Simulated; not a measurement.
Input:

VCo₃:
```
VCo3
1.0
    3.46593     0.00000     0.00000
    0.00000     3.46593     0.00000
    0.00000     0.00000     3.46593
V Co
1 3
Direct
  0.00000   0.00000   0.00000
  0.50000   0.50000   0.00000
  0.00000   0.50000   0.50000
  0.50000   0.00000   0.50000
```

This is the PBEsol-relaxed structure.

**Question.** All from plane-wave PAW PBEsol, unless another level is named. Predict the formation energy from the elements (no fitted shifts).

**Answer.** -0.22 eV/atom.

**Question.** What about the density of states at the Fermi level?

**Answer.** 0.73 states/eV per atom (mean over ±0.08 eV).

Space group Pm-3m (Cu3Au type). The first step of the workflow began from a Materials Project structure, measured or hypothetical; the Crystallography Open Database copy checked does not list it. With V and Co taken as one species the cell has the higher symmetry Fm-3m, so it may be an ordered model of a mixed-site phase. Its standing as an ambient phase is unchecked. The cell was relaxed with PBEsol under the symmetry of its start; of distortions, only those at the zone centre were tested. No spin polarisation was allowed. The references are the lowest solids computed at this level, not always the standard phases.

Potentials: the earlier of the program's two PAW sets. The files were generated under PBE; for other functionals the program regenerates the frozen cores, and for LDA and PBEsol the local potential too.
